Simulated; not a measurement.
Consider the following.

Co$_{2}$N:
```cif
data_Co4N2
_chemical_formula_sum 'Co4 N2'
_space_group_name_H-M_alt 'P 1'
_space_group_IT_number 1
_cell_length_a 4.28661
_cell_length_b 4.53901
_cell_length_c 2.82573
_cell_angle_alpha 90.000
_cell_angle_beta 90.000
_cell_angle_gamma 90.000
loop_
_space_group_symop_operation_xyz
  'x, y, z'
loop_
_atom_site_label
_atom_site_type_symbol
_atom_site_fract_x
_atom_site_fract_y
_atom_site_fract_z
_atom_site_occupancy
Co1 Co 0.72803 0.67712 0.00000 1
Co2 Co 0.22803 0.82288 0.50000 1
Co3 Co 0.27197 0.32288 0.00000 1
Co4 Co 0.77197 0.17712 0.50000 1
N1 N 0.00000 0.00000 0.00000 1
N2 N 0.50000 0.50000 0.50000 1
```

This is the PBE-relaxed structure.

### Question
All from PBE (plane waves, PAW), unless another level is named. Give the electronic character.

### Answer
metallic (no gap).

### Question
Next, the formation energy from the elements (no fitted shifts)?

### Answer
0.095 eV/atom.

### Question
What about the density of states at the Fermi level?

### Answer
1.1 states/eV per atom (mean over ±0.08 eV).

Space group Pnnm. The workflow started from an entry of the Crystallography Open Database (COD). Whether it is the stable phase at ambient conditions was not checked. The PBE relaxation kept the symmetry of its start; its stability against distortions is not shown here. The workflow began spin-polarised and lost its moments. The references are the lowest solids computed at this level, not always the standard phases (solids in place of the gases).

Potentials: the later of the program's two PAW sets.
